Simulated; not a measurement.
The relaxed structure here is a generated cell of InSe: the first start was made by placing the elements on the sites of a structure type, and the end was not matched to a known phase here, so it may be hypothetical. Known forms of InSe include space group No. 194.

A relaxed structure of InSe. All values below come from PBE (plane waves to 420 eV, PAW, scalar-relativistic).

```
CELL_PARAMETERS angstrom
      8.29208     0.00000     0.00000
      0.00000     8.29208     0.00000
      0.00000     0.00000     4.12451
ATOMIC_POSITIONS crystal
  In 0.37890 0.62110 0.00000
  In 0.87890 0.87890 0.50000
  In 0.12110 0.12110 0.50000
  In 0.62110 0.37890 0.00000
  Se 0.26033 0.26033 0.00000
  Se 0.76033 0.23967 0.50000
  Se 0.23967 0.76033 0.50000
  Se 0.73967 0.73967 0.00000
```

Determine the symmetry and give the standard cell with its independent sites.

Space group P4₂/mnm (No. 136); a = b = 8.292 Å, c = 4.125 Å, α = β = γ = 90.00°

| atom | site | symmetry | x | y | z |
|---|---|---|---|---|---|
| In | 4g | m.2m | 0.1211 | 0.1211 | 0.5000 |
| Se | 4f | m.2m | 0.2603 | 0.2603 | 0.0000 |

This is the AFLOW prototype AB_tP8_136_g_f (as in BeO).

Give the shortest distances between elements (the closest pairs, up to four, under 3.6 Å).

In–Se 2.63 Å; In–In 2.84 Å.

```yaml
volume_per_atom: 35.45 Å³
density: 4.54 g/cm³
band_gap: zero (metallic)
Density of states at the Fermi level: about 0.043 states/eV/atom (0.05 eV Fermi–Dirac broadening, 6×6×11 k-mesh)
```

No spin polarisation in the result.

The run could not lose the symmetry of its start: the end is stationary, and may be a saddle point rather than a minimum.
